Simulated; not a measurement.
SrAlGeH:
```cif
data_HAlGeSr
_chemical_formula_sum 'Sr1 Al1 Ge1 H1'
_space_group_name_H-M_alt 'P3m1'
_space_group_IT_number 156
_space_group_name_Hall 'P 3 -2"'
_cell_length_a 4.26818
_cell_length_b 4.26818
_cell_length_c 4.98186
_cell_angle_alpha 90.000
_cell_angle_beta 90.000
_cell_angle_gamma 120.000
loop_
_atom_site_label
_atom_site_type_symbol
_atom_site_symmetry_multiplicity
_atom_site_Wyckoff_symbol
_atom_site_fract_x
_atom_site_fract_y
_atom_site_fract_z
_atom_site_occupancy
Sr1 Sr 1 b 0.33333 0.66667 0.00216 1
Al1 Al 1 a 0.00000 0.00000 0.45794 1
Ge1 Ge 1 c 0.66667 0.33333 0.56242 1
H1 H 1 a 0.00000 0.00000 0.10667 1
```

Relaxed at zero pressure with PBE (plane waves, PAW).

Question: The volume is raised by 9 % and shape and atoms relax at that volume. What pressure results, and how do the axes share the change?

Answer: -3.3 GPa; a 1.8 %, b 1.8 %, c 5.1 %; the energy rises by 19 meV/atom.

Question: Give the new structure.

Answer: 
Space group P3m1 (No. 156); a = b = 4.346 Å, c = 5.237 Å, α = β = 90.00°, γ = 120.00°

```
atom  site  symmetry       x       y       z
----  ----  --------  ------  ------  ------
Sr      1b       3m.  0.3333  0.6667  0.9961
Al      1a       3m.  0.0000  0.0000  0.4544
Ge      1c       3m.  0.6667  0.3333  0.5614
H       1a       3m.  0.0000  0.0000  0.1173
```

The phase is kept; no other phase was compared at this pressure.

The first step of the workflow began from a Materials Project structure, measured or hypothetical; the Crystallography Open Database copy checked does not list it. Whether it is the stable phase at ambient conditions was not checked. The PBE relaxation kept the symmetry of its start; its stability against distortions is not shown here.

Potentials: the later of the program's two PAW sets.
